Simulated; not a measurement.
Task: Si$_{3}$N$_{4}$ in space group Fd-3m (No. 227; Si on 16c, Si on 8b, N on 32e) is relaxed with r²SCAN in a plane-wave PAW code. What lattice parameters of the conventional cell result?

Result: a = 7.730 Å.

Task: Give the free coordinates with the occupied sites.

Result: In one choice of origin and axes:

```
atom  site  symmetry       x       y       z
----  ----  --------  ------  ------  ------
Si     16c      .-3m  0.1250  0.1250  0.1250
Si      8b      -43m  0.5000  0.5000  0.5000
N      32e       .3m  0.3676  0.3676  0.3676
```

Task: Is it a metal or does it have a gap at this level?

Result: A gap of 4.03 eV.

Symmetry was held in the r²SCAN relaxation; phonons on a q-mesh show no instability.

Potentials: the later of the program's two PAW sets.
